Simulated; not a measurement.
# What moves the field gradients of SnO2 with Zr replacing Sn?

Cell of run 1: a supercell of SnO2 (rutile type, P4_2/mnm) built from a refined structure from the COD, with all atoms left at the host's positions.

Space group Fmmm (No. 69); a = 6.3730, b = 13.4011, c = 13.4011 Å.

```csv
site,Wyckoff,site symmetry,x,y,z
Zr,4a,mmm,0.0000,0.0000,0.0000
Sn2,4b,mmm,0.5000,0.0000,0.0000
Sn3,8c,2/m..,0.0000,0.7500,0.7500
Sn5,8d,.2/m.,0.7500,0.0000,0.7500
Sn7,8e,..2/m,0.7500,0.2500,0.0000
O9,8i,mm2,0.0000,0.0000,0.8465
O10,8i,mm2,0.5000,0.0000,0.8465
O11,16m,m..,0.0000,0.7500,0.5965
O13,16k,.2.,0.7500,0.8465,0.7500
O15,16o,..m,0.7500,0.0964,0.0000
```

One atom of each set is listed; the run and its k-mesh use a cell of 24 atoms with edges of 7.42, 7.42, 7.42 Å.

Relaxed positions (PBE, cell held):

Zr (0.0000, 0.0000, 0.0000)
Sn2 (0.5000, 0.0000, 0.0000)
Sn3 (0.0000, 0.7500, 0.7500)
Sn5 (0.7500, 0.0000, 0.7500)
Sn7 (0.7500, 0.2500, 0.0000)
O9 (0.0000, 0.0000, 0.8459)
O10 (0.5000, 0.0000, 0.8482)
O11 (0.0000, 0.7479, 0.5976)
O13 (0.7500, 0.8474, 0.7500)
O15 (0.7481, 0.0981, 0.0000)

All runs are DFT with the program (plane waves and PAW, scalar-relativistic unless spin–orbit coupling is named, Γ-centred meshes, Fermi–Dirac smearing where given) in this cell.

Run 1: PBE, atoms at the host's positions; 420 eV, 4×4×4 k-points, smearing 0.01 eV.
Run 2: PBE, atoms relaxed; 420 eV, 4×4×4 k-points, smearing 0.01 eV.
Run 3: r2SCAN, at the relaxed atoms; 500 eV, 4×4×4 k-points, smearing 0.01 eV.

| run | Zr V_zz (η) | Sn2 V_zz (η) | Sn3 V_zz (η) | Sn7 V_zz (η) |
| --- | --- | --- | --- | --- |
| 1 | 8.66 (0.74) | -3.46 (0.88) | -5.50 (0.96) | -5.66 (1.00) |
| 2 | ? | ? | ? | ? |
| 3 | 8.44 (0.41) | 4.10 (0.25) | 5.86 (0.34) | 6.26 (0.20) |

V_zz in 10²¹ V/m²; 4 of the 10 sets of like atoms are followed.

Q: Estimate the row of run 2.

A: Zr: 8.39 (0.38); Sn2: 3.89 (0.29); Sn3: 5.91 (0.35); Sn7: 6.34 (0.23). It lies nearest to run 3, from whose tensors on these sites it differs by 0.22 at most (largest principal value of the difference, on Sn2). Taken one at a time, the positions of the atoms (as given or relaxed) move the tensors on these sites by up to 2.71 (largest principal value of the change, on Sn2), the functional (r2SCAN with its higher cutoff) by 0.22 (Sn2). On some sites the largest principal value moves to another axis from run to run, and the sign of V_zz can flip with it.

The defect repeats with the cell of 24 atoms, so it feels its images: sites between two images don't show the values beside a lone defect, and zeros or small values of η there can come from the images' arrangement. Sn carries a gradient in the pure host already, so the values there aren't the defect's effect alone. Without spin–orbit coupling (the program notes it for Sn and Zr) the gradients can shift by some per cent, and by up to a factor of two, as the program warns. The relaxation keeps the site symmetry mmm of the start, so the impurity can't leave its site; a start off the site could end lower. With these PAW files V_zz is typically within 2 to 3 % of all-electron values, but misses above 10 % occur on Sn. In run 1 the atoms aren't at the calculated equilibrium (largest force 0.71 eV/Å). The cell keeps the host's lattice, at a calculated pressure of 13, 12, 5 GPa in runs 1, 2, 3.

Run times: 3 timed runs behind this (inputs of 24 atoms) took 53 s to 1.8 min of wall time each, on one thread of Arm Neoverse V2. Launch command: `dft run input.yaml --threads 1 --pin off --max-ram 3072MiB --backend cpu --events-out ev --progress --plain --runs-dir out`. The machines were shared, and the program was a development build.
